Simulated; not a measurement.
**Question.** Monolayer Ti3C2F2 (M3X2T2 MXene-type, P-3m1 in the vacuum cell, 7 atoms) is relaxed with DFT-r²SCAN+D4 with PAW potentials. What in-plane lattice and thickness result?

**Answer.** a = 3.056 Å; 7.17 Å between the outermost nuclei.

Electronic character: metallic. Work function: 4.52 eV. Bader charges: F -0.78, Ti +1.72 to +1.86, C -1.93 e.

The layer was typed in or built on a layer type; whether it exists free-standing was not checked. The r²SCAN+D4 relaxation kept the symmetry of its start; its stability against distortions is not shown here. No spin polarisation was allowed. Without spin polarisation and U, an open-shell compound can come out a false metal.

Potentials: the later of the program's two PAW sets.
